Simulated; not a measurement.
Q: CdTe (rock salt, Fm-3m) is relaxed with the unnamed program at the LDA level (PAW). What lattice parameters of the conventional cell result?

A: a = 5.930 Å.

Q: Is it a metal or does it have a gap at this level?

A: No gap at this level.

This is a known high-pressure phase of the composition, computed here at zero pressure and temperature. Symmetry was held in the LDA relaxation; of distortions, only those at the zone centre were tested. Spin–orbit coupling is left out wherever it is not named.

Potentials: the earlier of the program's two PAW sets. The files were generated under PBE; for other functionals the program regenerates the frozen cores, and for LDA and PBEsol the local potential too.
